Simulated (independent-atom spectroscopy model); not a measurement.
Calculated thin-foil intensities (RBEB ionisation, xraylib yields and rates) for an ideal detector. Only a fixed set of main lines is modelled (Kα, Kβ; from Sc Lℓ, Lη, Lα, Lβ1-4,6,15, Lγ1-3; from Gd Mα and Mβ, which are rough), and Siegbahn partners within 80 eV are merged at their weighted mean. Lines under 0.5 % are left out. Conditions: 80 keV beam, spectrum up to 40 keV.

Q: Every element of the compound shows at least one peak. Which elements are present, and in what ratio?

```tsv
energy (keV)	relative intensity
0.525	100.0
1.686	2.5
1.762	0.92
1.922	63.2
1.996	26.9
2.068	4.0
2.347	0.55
2.422	98.0
2.525	49.8
9.419	2.5
10.731	4.7
10.839	41.2
12.480	0.61
12.691	1.9
12.976	8.9
13.024	15.1
13.211	2.1
14.933	25.4
15.248	3.1
15.582	0.50
15.709	0.59
16.734	4.1
17.013	0.56
```

In this model the signal per atom, relative to the largest, is 0.340 for the peak at 0.525, 0.645 for the peak at 1.922, 1.00 for the peak at 2.422.

A: YBiO₃. Assignments: 0.525 O Kα1,2, 1.686 Y Lℓ, 1.762 Y Lη, 1.922 Y Lα1,2, 1.996 Y Lβ1, 2.068 Y Lβ3,4, 2.347 Y Lγ2,3, 2.422 Bi Mα1,2, 2.525 Bi Mβ, 9.419 Bi Lℓ, 10.731 Bi Lα2, 10.839 Bi Lα1, 12.480 Bi Lβ6, 12.691 Bi Lβ4, 12.976 Bi Lβ2,15, 13.024 Bi Lβ1, 13.211 Bi Lβ3, 14.933 Y Kα1,2, 15.248 Bi Lγ1, 15.582 Bi Lγ2, 15.709 Bi Lγ3, 16.734 Y Kβ1,3, 17.013 Y Kβ2. Intensity over signal per atom gives O 100.0/0.340 ≈ 290, Y 63.2/0.645 ≈ 98, Bi 98.0/1.00 ≈ 98, in the ratio 3 : 1 : 1.
